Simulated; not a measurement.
FeAs2 in space group Pnnm (No. 58; Fe on 2a, As on 4g) at seven volumes, the unnamed program at the PBE level (PAW), shape and atoms relaxed at each. One row is withheld.

| V (Å³/atom) | P (GPa) | gap on the k-mesh (eV) |
|---|---|---|
| 13.905 | 16.31 | 0.35 |
| 14.363 | 9.93 | 0.33 |
| 14.822 | 4.54 | 0.31 |
| 15.280 | 0.00 | 0.28 |
| 15.739 | -3.83 | 0.26 |
| 16.197 | -7.05 | 0.24 |
| 16.656 | ? | ? |

Q: Fit the shown pressures and predict the withheld one.

A: P = (3/2)B₀(x^(7/2) − x^(5/2))[1 + (3/4)(B′ − 4)(x − 1)] with x = (V₀/V)^(2/3). Least squares on the six rows gives V₀ = 15.281 Å³/atom, B₀ = 139 GPa, B′ = 4.66. At V = 16.656, x = 0.9442 and P = -9.80 GPa. The run itself gave -9.76 GPa.

Q: Do the same for the gap.

A: A parabola in y = ln(V/V₀) gives E_g = 0.28 + (-0.8)y + (0)y² eV, coefficients rounded; at y = 0.0862 the unrounded fit gives 0.22 eV. The run gave 0.22 eV.

The workflow started from an entry of the Crystallography Open Database (COD). Whether it is the stable phase at ambient conditions was not checked. The PBE relaxation kept the symmetry of its start; its stability against distortions is not shown here. The workflow began spin-polarised and lost its moments. Scalar-relativistic: spin–orbit coupling is off unless named, which matters more the heavier the elements.

Potentials: the later of the program's two PAW sets.
